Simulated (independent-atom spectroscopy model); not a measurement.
X-ray reflectivity of Au / Ta / In₂O₃ / Si

Model calculation of the specular X-ray reflectivity by Parratt recursion with Névot-Croce roughness and Henke factors; no beam divergence or background; θ is the grazing angle of incidence, not 2θ. Photon energy 8047.8 eV; layers from the top.

| layer | density (g/cm³) | thickness (nm) | roughness of its top (nm) |
| --- | --- | --- | --- |
| Au | 18.88 | 40.1 | 0.89 |
| Ta | 14.86 | 10.3 | 0.16 |
| In₂O₃ | 6.77 | 6.77 | 0.88 |
| Si | 2.33 | substrate | 0.61 |

```
θ (°)  log₁₀ R
 0.07    -0.01
 0.09    -0.02
 0.11    -0.02
 0.13    -0.02
 0.15    -0.03
 0.17    -0.03
 0.19    -0.04
 0.21    -0.04
 0.23    -0.05
 0.25    -0.05
 0.27    -0.06
 0.29    -0.06
 0.31    -0.07
 0.33    -0.07
 0.35    -0.08
 0.37    -0.09
 0.39    -0.10
 0.41    -0.11
 0.43    -0.12
 0.45    -0.14
 0.47    -0.16
 0.49    -0.19
 0.51    -0.23
 0.53    -0.30
 0.55    -0.43
 0.57    -0.60
 0.59    -0.79
 0.61    -0.92
 0.63    -1.08
 0.65    -1.22
 0.67    -1.25
 0.69    -1.46
 0.71    -1.54
 0.73    -1.55
 0.75    -1.73
 0.77    -1.81
 0.79    -1.88
 0.81    -1.99
 0.83    -1.97
 0.85    -2.11
 0.87    -2.37
 0.89    -2.22
 0.91    -2.18
 0.93    -2.47
 0.95    -2.71
 0.97    -2.51
 0.99    -2.48
 1.01    -2.66
 1.03    -2.94
 1.05    -2.97
```

The reflectivity stays below one half from 0.53° on. Away from its ends the grid shows 3 minima deeper than 0.02 in log₁₀ R, and log₁₀ R is -3.0 at 1.05°. Above the critical angle this step would barely resolve the fastest fringes.
